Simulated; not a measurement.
Input file for the program:

Input:
```yaml
crystal:
  lattice:
    - [4.7492958378, 0.0, 0.0]
    - [-2.3746479189, 4.1130108456, 0.0]
    - [0.0, 0.0, 5.2013745559]
  atoms:
    - { symbol: Be, position: [0.4691851459, 0.0, 0.3333333333] }
    - { symbol: Be, position: [0.0, 0.4691851459, 0.6666666667] }
    - { symbol: Be, position: [0.5308148541, 0.5308148541, 0.0] }
    - { symbol: F, position: [0.4147505921, 0.269037697, 0.215107321] }
    - { symbol: F, position: [0.730962303, 0.1457128951, 0.5484406543] }
    - { symbol: F, position: [0.8542871049, 0.5852494079, 0.8817739877] }
    - { symbol: F, position: [0.269037697, 0.4147505921, 0.784892679] }
    - { symbol: F, position: [0.1457128951, 0.730962303, 0.4515593457] }
    - { symbol: F, position: [0.5852494079, 0.8542871049, 0.1182260123] }
kpoints:
  mp_grid: { grid: [7, 7, 6] }
basis: { xc_grid: 2 }
hamiltonian:
  xc: pbesol
  pseudopotentials: { kind: paw }
scf:
  occupations: { method: gaussian, width: 0.01 }
relax:
  f_tol: 0.002
  max_steps: 60
  cell: { stress_tol: 0.03 }
output: { eigenvalues: true }
```

Output (shortened):

```
Pseudopotential: Be, paw, valence charge 2
Pseudopotential: F, paw, valence charge 7
Functional definition: PBEsol
Crystal: 9 atoms, lattice volume = 101.603 Å³
Basis set: ecut = 420 eV, 1991 PW (Γ), exchange–correlation on 64×64×72 points (8 copies of the dense FFT grid, shifted against one another)
Bands: 33, of which v1, the nominal top of the filled ones, is band 24 counted from 1 (23 counted from 0)
Symmetry: 6 space group operations
Space group: P3121 (ITA 152), of the structure as read, at distance tolerance 4.7e-5 Å
k-points: 40 of 294 (time reversal used)
SCF 1 converged in 6 iterations: F = -5086.198365 eV  dr2 = 5.22e-9
relax step   1: F+E_penalty+E_count = -5086.19836533 eV  Δ(F+E_penalty+E_count) = +0.000e0 eV  max|allowed force component| = 6.232e-3 eV/Å  Δτ_max = 0.0000 Å  P = +0.047 GPa  Ω = 101.603 Å³  (6 SCF iters, dr2 threshold 1.00e-7 eV, accepted)
Crystal: 9 atoms, lattice volume = 101.661 Å³
SCF 2 converged in 5 iterations: F = -5086.198126 eV  dr2 = 2.90e-10
relax step   2: F+E_penalty+E_count = -5086.19812580 eV  Δ(F+E_penalty+E_count) = +2.395e-4 eV  max|allowed force component| = 4.682e-3 eV/Å  Δτ_max = 0.0008 Å  P = +0.021 GPa  Ω = 101.661 Å³  energy of the carried Pulay correction = -2.668e-4 eV  (5 SCF …
Crystal: 9 atoms, lattice volume = 101.780 Å³
SCF 3 converged in 5 iterations: F = -5086.197608 eV  dr2 = 1.35e-9
relax step   3: F+E_penalty+E_count = -5086.19760823 eV  Δ(F+E_penalty+E_count) = +5.176e-4 eV  max|allowed force component| = 2.008e-3 eV/Å  Δτ_max = 0.0020 Å  P = -0.015 GPa  Ω = 101.780 Å³  energy of the carried Pulay correction = -8.117e-4 eV  (5 SCF …
Crystal: 9 atoms, lattice volume = 101.865 Å³
SCF 4 converged in 6 iterations: F = -5086.197217 eV  dr2 = 7.71e-11
relax step   4: F+E_penalty+E_count = -5086.19721698 eV  Δ(F+E_penalty+E_count) = +3.912e-4 eV  max|allowed force component| = 2.295e-3 eV/Å  Δτ_max = 0.0041 Å  P = +0.045 GPa  Ω = 101.865 Å³  energy of the carried Pulay correction = -1.204e-3 eV  (6 SCF …
Crystal: 9 atoms, lattice volume = 101.866 Å³
SCF 5 converged in 5 iterations: F = -5086.197225 eV  dr2 = 5.16e-10
relax step   5: F+E_penalty+E_count = -5086.19722496 eV  Δ(F+E_penalty+E_count) = -7.973e-6 eV  max|allowed force component| = 2.016e-4 eV/Å  Δτ_max = 0.0012 Å  P = -0.001 GPa  Ω = 101.866 Å³  energy of the carried Pulay correction = -1.208e-3 eV  (5 SCF …
Crystal: 9 atoms, lattice volume = 101.866 Å³
SCF 6 converged in 4 iterations: F = -5086.198450 eV  dr2 = 1.91e-11
relax step   6: F+E_penalty+E_count = -5086.19844968 eV  Δ(F+E_penalty+E_count) = -1.225e-3 eV  max|allowed force component| = 2.016e-4 eV/Å  Δτ_max = 0.0000 Å  P = +0.025 GPa  Ω = 101.866 Å³  stress off target by 2.79e-2 GPa  SCF on the basis re-selected at …
SCF converged after 4 iterations
Stability not checked: this state was not tested for a lower state beside it, because too few of the mixer's solves of this state at the end of the SCF gave a …
Free energy (F): -5086.198450 eV
Harris-Foulkes:  -5086.198450 eV  (|F-HF|=6.18e-11)
Internal energy: -5086.198450 eV  (E = F + TS)
E sigma→0 (E₀):  -5086.198450 eV
Fermi energy:    2.491073 eV
--- Per-component energies (eV) ---
  E_band       = -392.537911
  E_kinetic    = 1302.897663
  E_local      = -4177.834156  (includes V_loc(G=0)·N_el)
  E_nonlocal   = 457.975897
  E_hartree    = 1547.596498
  E_xc         = -528.271313
  E_vxc        = -667.663136  (∫ρ·V_xc dr)
  E_paw        = -1337.076233  (= ΣΔE_a)
  E_vpaw       = -403.119636  (= ΣTr[D̂ρ^β])
  E_aug_tail   = 0.012480  (compensation charges beyond the density's cutoff)
  E_ewald      = -2351.782537
  E_core_change = 0.283250  (= ΣΔE_core)
  E_smearing   =  0.000000  (= −TS)
  E_closure    =  0.000000  (closes the sum)
  Σ components = -5086.198450   (vs F -5086.198450, Δ=0.00e0)
--- Forces (eV/Å), atoms counted from 1 ---
  atom   1  Be    -0.00018659     0.00000000     0.00000000
  atom   2  Be     0.00009330    -0.00016159     0.00000000
  atom   3  Be     0.00009330     0.00016159     0.00000000
  atom   4  F      0.00001118     0.00001521     0.00020158
  atom   5  F     -0.00001877     0.00000208     0.00020158
  atom   6  F      0.00000758    -0.00001729     0.00020158
  atom   7  F      0.00000758     0.00001729    -0.00020158
  atom   8  F      0.00001118    -0.00001521    -0.00020158
  atom   9  F     -0.00001877    -0.00000208    -0.00020158
  max |Σ_I F_I| component: 7.54e-18 eV/Å
--- Stress (GPa, compression-positive) ---
        0.027850       0.000000       0.000000
        0.000000       0.027850       0.000000
        0.000000       0.000000       0.020061
  P = ⅓ Tr σ = 0.0253 GPa (0.253 kbar)
--- Band table (eV; the first three rows and the last of 40) ---
  k-point 0: bands = ["-22.6253", "-21.9297", "-21.9297", "-21.6972", "-21.6972", "-21.6902", "-6.2010", "-6.2010", "-5.3507", "-5.1661", "-5.1361", "-5.1361", "-3.5662", "-3.5662", "-3.4237", "-3.3484", "-2.3649", "-2.3649", "-2.2888", "-2.2798", "-2.2798", …
  k-point 1: bands = ["-22.5968", "-22.0773", "-21.8118", "-21.7008", "-21.6915", "-21.6914", "-6.4384", "-5.9299", "-5.3862", "-5.3211", "-5.2084", "-4.9008", "-3.6231", "-3.4419", "-3.3918", "-3.2325", "-2.5201", "-2.4069", "-2.3907", "-2.3346", "-2.2648", …
  k-point 2: bands = ["-22.5147", "-22.2372", "-21.7364", "-21.7010", "-21.6946", "-21.6864", "-6.5963", "-5.6857", "-5.4603", "-5.4302", "-5.3100", "-4.6726", "-3.5227", "-3.3803", "-3.2985", "-2.9925", "-2.7402", "-2.6739", "-2.4586", "-2.4574", "-2.3084", …
  k-point 39: bands = ["-22.3160", "-22.1115", "-21.9951", "-21.7439", "-21.7223", "-21.7195", "-6.1225", "-5.9030", "-5.7051", "-5.0544", "-4.9771", "-4.9056", "-3.8347", "-3.5774", "-3.3042", "-2.9649", "-2.8030", "-2.7862", "-2.3100", "-2.2268", "-2.2213", …
--- Relaxed structure (5 steps of the walk, 5 accepted, 1 SCFs on fresh bases) ---
  F+E_penalty+E_count = -5086.19844968 eV   max|allowed force component| = 2.016e-4 eV/Å   (the final SCF, on the basis selected at the relaxed cell)
  cell:  # Å, volume = 101.8661 Å³
    - [4.754371055674198, 0.0, -2.665999399167541e-19]
    - [-2.377185527837099, 4.1174061132312945, 3.1774953020233657e-19]
    - [-2.919772091379375e-19, 2.332576512711085e-19, 5.203705925939869]
  atoms:
    - { symbol: Be, position: [0.46964687730887505, 0.0, 0.3333333333333333] }
    - { symbol: Be, position: [-2.7733517900802712e-17, 0.469646877308875, 0.6666666666666667] }
    - { symbol: Be, position: [0.5303531226911251, 0.5303531226911251, 0.0] }
    - { symbol: F, position: [0.41497896179939947, 0.26820384039001954, 0.21453463242890874] }
    - { symbol: F, position: [0.7317961596099805, 0.14677512140937995, 0.5478679657622422] }
    - { symbol: F, position: [0.8532248785906204, 0.5850210382006007, 0.8812012990955754] }
    - { symbol: F, position: [0.26820384039001954, 0.41497896179939947, 0.7854653675710912] }
    - { symbol: F, position: [0.14677512140938004, 0.7317961596099807, 0.45213203423775783] }
    - { symbol: F, position: [0.5850210382006005, 0.85322487859062, 0.11879870090442456] }
```

Cost: roughly 100 core-seconds on shared cores.

Space group P3_121. The workflow started from a Materials Project entry (that database holds measured and hypothetical structures alike); the Crystallography Open Database files this formula in space group No. 152, but the cells were not matched. Its standing as an ambient phase is unchecked. The PBEsol relaxation kept the symmetry of its start; whether a distortion lowers the energy is not shown.

Potentials: the later of the program's two PAW sets.

The program is a plane-wave DFT code.
